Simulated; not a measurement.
CoPtW (P3m1), relaxed and computed with several functionals (plane waves, PAW).

| functional | a (Å) | c (Å) | V (Å³/atom) | ΔH_f (eV/atom) | spin order, net moment (μB/atom) |
|---|---|---|---|---|---|
| PBEsol | 2.715 | 6.471 | 13.77 | 0.06 | ferromagnetic; net 0.24 |
| PBE | 2.750 | 6.553 | 14.31 | 0.07 | ferromagnetic; net 0.30 |
| r²SCAN | 2.740 | 6.549 | 14.19 | 0.14 | ferromagnetic; net 0.50 |

Spin orders computed, not proven ground states: CoPtW, P3m1 (Co on 1a, Pt on 1b, W on 1c) with PBEsol ferromagnetic; CoPtW, P3m1 (Co on 1a, Pt on 1b, W on 1c) with PBE ferromagnetic; CoPtW, P3m1 (Co on 1a, Pt on 1b, W on 1c) with r²SCAN ferromagnetic. Typed or built starts, not in the databases checked: CoPtW, P3m1 (Co on 1a, Pt on 1b, W on 1c). All cells were relaxed under the symmetry of their starts (and spin orders); stability against distortions was not tested throughout. Scalar-relativistic: spin–orbit coupling is off unless named, which matters more the heavier the elements.

Potentials: the later of the program's two PAW sets.

The program is a plane-wave DFT code.

Formation energies count from the lowest solids of the elements computed at the same level, not from gases.
